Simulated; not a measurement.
BaTiO$_{3}$:
```cif
data_Ba6O18Ti6
_chemical_formula_sum 'Ba6 Ti6 O18'
_space_group_name_H-M_alt 'P 1'
_space_group_IT_number 1
_cell_length_a 5.68668
_cell_length_b 5.68668
_cell_length_c 13.87690
_cell_angle_alpha 90.000
_cell_angle_beta 90.000
_cell_angle_gamma 120.000
loop_
_space_group_symop_operation_xyz
  'x, y, z'
loop_
_atom_site_label
_atom_site_type_symbol
_atom_site_fract_x
_atom_site_fract_y
_atom_site_fract_z
_atom_site_occupancy
Ba1 Ba 0.66667 0.33333 0.90262 1
Ba2 Ba 0.33333 0.66667 0.09738 1
Ba3 Ba 0.33333 0.66667 0.40262 1
Ba4 Ba 0.66667 0.33333 0.59738 1
Ba5 Ba 0.00000 0.00000 0.25000 1
Ba6 Ba 0.00000 0.00000 0.75000 1
Ti1 Ti 0.66667 0.33333 0.15374 1
Ti2 Ti 0.33333 0.66667 0.84626 1
Ti3 Ti 0.33333 0.66667 0.65374 1
Ti4 Ti 0.66667 0.33333 0.34626 1
Ti5 Ti 0.00000 0.00000 0.00000 1
Ti6 Ti 0.00000 0.00000 0.50000 1
O1 O 0.16518 0.33035 0.91928 1
O2 O 0.83482 0.66965 0.08072 1
O3 O 0.83482 0.16518 0.41928 1
O4 O 0.16518 0.83482 0.58072 1
O5 O 0.66965 0.83482 0.91928 1
O6 O 0.33035 0.16518 0.08072 1
O7 O 0.83482 0.66965 0.41928 1
O8 O 0.16518 0.33035 0.58072 1
O9 O 0.16518 0.83482 0.91928 1
O10 O 0.83482 0.16518 0.08072 1
O11 O 0.33035 0.16518 0.41928 1
O12 O 0.66965 0.83482 0.58072 1
O13 O 0.03293 0.51646 0.75000 1
O14 O 0.96707 0.48354 0.25000 1
O15 O 0.51646 0.03293 0.25000 1
O16 O 0.48354 0.96707 0.75000 1
O17 O 0.48354 0.51646 0.75000 1
O18 O 0.51646 0.48354 0.25000 1
```

Relaxed with PBEsol.

### Question
Which orbitals make up the states near the band edges in PBEsol in a plane-wave PAW code?

### Answer
Top 1 eV of the valence band: O 2p 94 %. Bottom 1 eV of the conduction band: Ti 3d 86 %, O 2p 10 %. Projections are on Löwdin-orthogonalised atomic valence shells; empty p or d shells of many metals are not among them.

### Question
Tabulate the density of states.

### Answer
States/eV per cell of 30 atoms, in 0.25 eV bins, energy from the valence-band maximum.

```csv
E (eV),total,O 2p,Ti 3d,O 2s
-7.85,0.00,0.00,0.00,0.00
-7.60,0.00,0.00,0.00,0.00
-7.35,0.00,0.00,0.00,0.00
-7.10,0.00,0.00,0.00,0.00
-6.85,0.00,0.00,0.00,0.00
-6.60,0.00,0.00,0.00,0.00
-6.35,0.00,0.00,0.00,0.00
-6.10,0.00,0.00,0.00,0.00
-5.85,0.00,0.00,0.00,0.00
-5.60,0.00,0.00,0.00,0.00
-5.35,0.00,0.00,0.00,0.00
-5.10,0.00,0.00,0.00,0.00
-4.85,0.00,0.00,0.00,0.00
-4.60,0.00,0.00,0.00,0.00
-4.35,5.43,4.04,0.48,0.04
-4.10,24.79,17.70,4.04,0.23
-3.85,29.85,19.83,8.34,0.21
-3.60,17.90,12.72,3.57,0.12
-3.35,19.24,14.05,3.38,0.26
-3.10,39.71,29.35,7.56,0.42
-2.85,35.71,26.65,6.08,0.21
-2.60,37.36,29.18,5.21,0.16
-2.35,21.94,17.95,2.16,0.11
-2.10,17.58,14.70,1.69,0.12
-1.85,20.07,17.20,1.53,0.18
-1.60,20.65,18.07,1.37,0.14
-1.35,17.31,15.50,0.66,0.14
-1.10,29.95,27.39,0.82,0.17
-0.85,32.04,29.65,0.89,0.15
-0.60,32.29,30.22,0.66,0.12
-0.35,23.82,22.50,0.47,0.08
-0.10,6.35,6.12,0.06,0.01
0.15,0.00,0.00,0.00,0.00
0.40,0.00,0.00,0.00,0.00
0.65,0.00,0.00,0.00,0.00
0.90,0.00,0.00,0.00,0.00
1.15,0.00,0.00,0.00,0.00
1.40,0.00,0.00,0.00,0.00
1.65,0.00,0.00,0.00,0.00
1.90,0.41,0.04,0.35,0.00
2.15,6.28,0.46,5.61,0.00
2.40,11.74,1.13,10.25,0.01
2.65,8.76,1.15,7.34,0.01
2.90,9.36,1.52,7.56,0.01
3.15,14.70,2.79,11.28,0.03
3.40,25.02,4.83,19.13,0.04
3.65,20.83,4.16,15.53,0.04
3.90,24.49,5.05,18.00,0.07
4.15,20.39,3.60,15.41,0.05
4.40,2.03,0.37,1.56,0.00
4.65,0.20,0.02,0.13,0.02
4.90,16.75,1.84,12.21,1.65
5.15,5.64,0.68,3.78,0.53
5.40,11.55,1.44,6.92,0.98
5.65,3.45,0.17,0.46,0.06
5.90,10.88,1.21,4.16,0.59
6.15,22.18,3.68,11.15,1.23
6.40,12.53,1.81,4.52,0.46
6.65,17.22,2.17,4.44,0.44
```

Space group P6_3/mmc. The first step of the workflow began from a Materials Project structure, measured or hypothetical; the Crystallography Open Database files this formula in space group No. 194, but the cells were not matched. It is not the phase usual at ambient conditions (space group No. 99). Symmetry was held in the PBEsol relaxation; whether a distortion lowers the energy is not shown. The run is not spin-polarised. Scalar-relativistic: spin–orbit coupling is off unless named, which matters more the heavier the elements.

Potentials: the later of the program's two PAW sets.
